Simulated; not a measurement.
TaMo (rock salt), relaxed with PBEsol (plane waves, PAW): a = b = c = 5.277 Å, α = β = γ = 90.00°.

```
Property              Result
--------------------  ------
ΔH_f (eV/atom)          1.06
B₀ by P(V) fit (GPa)     180
```

**Question.** The same phase is relaxed and computed with PBE in the same code. What are the cell and these values now?

**Answer.** a = b = c = 5.3404 Å, α = β = γ = 90.00°.

ΔH_f (eV/atom): 1.01
B₀ by P(V) fit (GPa): 168

Typed or built starts, not in the databases checked: TaMo, rock salt. Unstable at this level: TaMo, rock salt with PBEsol. All cells were relaxed under the symmetry of their starts (and spin orders); stability against distortions was not tested throughout. Rows with no word on spin ran without spin polarisation. Scalar-relativistic: spin–orbit coupling is off unless named, which matters more the heavier the elements.

Potentials: the earlier of the program's two PAW sets. The files were generated under PBE; for other functionals the program regenerates the frozen cores, and for LDA and PBEsol the local potential too.

The program is a plane-wave DFT code.

Formation energies count from the lowest solids of the elements computed at the same level, not from gases.
